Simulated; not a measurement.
Monolayer Ta2NO2 (M2XT2 MXene (fcc sites)-type, P-3m1 in the vacuum cell, 5 atoms) under equal strain ε along x and y, atoms relaxed, plane-wave PAW r²SCAN+D4. Strained cells keep size and symmetry, so buckling is not allowed; words on stability below refer to the unstrained layer.

```csv
ε (%),tension xx (N/m)
-4,-17.43
-2,?
0,0.00
2,7.09
4,13.06
```

Fit the shown tensions and predict the withheld one.

A parabola gives σ = 0.01 + 381.2ε + (-1369)ε² N/m, whose slope estimates C11 + C12. At ε = -0.02 that is -8.16 N/m. The run itself gave -8.15 N/m.

The layer was typed in or built on a layer type; whether it exists free-standing was not checked. The r²SCAN+D4 relaxation kept the symmetry of its start; its stability against distortions is not shown here. The workflow began spin-polarised and lost its moments. Spin–orbit coupling is left out wherever it is not named.

Potentials: the later of the program's two PAW sets.
